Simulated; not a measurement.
Input:

LiF:
```
CELL_PARAMETERS angstrom
      0.00000     2.00329     2.00329
      2.00329     0.00000     2.00329
      2.00329     2.00329     0.00000
ATOMIC_POSITIONS crystal
  Li 0.00000 0.00000 0.00000
  F  0.50000 0.50000 0.50000
```

This is the PBEsol-relaxed structure.

All from PBEsol (plane waves, PAW), unless another level is named. Predict the electronic dielectric constant ε∞ (DFPT).

2.09.

Next, the Born charges (a third of the trace)?

Li +1.05, F -1.05 e.

Space group Fm-3m (rock salt). Symmetry was held in the PBEsol relaxation.

Potentials: the earlier of the program's two PAW sets. The files were generated under PBE; for other functionals the program regenerates the frozen cores, and for LDA and PBEsol the local potential too.
